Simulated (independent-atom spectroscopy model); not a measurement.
Calculated for a thin film: kinematic factor at the mean atomic weight, Rutherford cross section in the laboratory frame with L'Ecuyer screening, area = atoms × cross section. Energy loss, isotope splitting and nuclear resonances are left out, resolution is ideal, and atoms about as light as the ion give no peak. Conditions: 2 MeV ⁴He ions, scattering angle 160°.

**Question.** Every element of the compound shows at least one peak. Which elements are present, and in what ratio?

```csv
energy (keV),relative intensity
1208,13.1
1356,11.8
1566,100.0
```

In this model the signal per atom, relative to the largest, is 0.262 for the peak at 1208, 0.471 for the peak at 1356, 1.00 for the peak at 1566.

**Answer.** CaCu₄P₂. Assignments: 1208 P, 1356 Ca, 1566 Cu. Intensity over signal per atom gives P 13.1/0.262 ≈ 50, Ca 11.8/0.471 ≈ 25, Cu 100.0/1.00 ≈ 100, in the ratio 2 : 1 : 4.
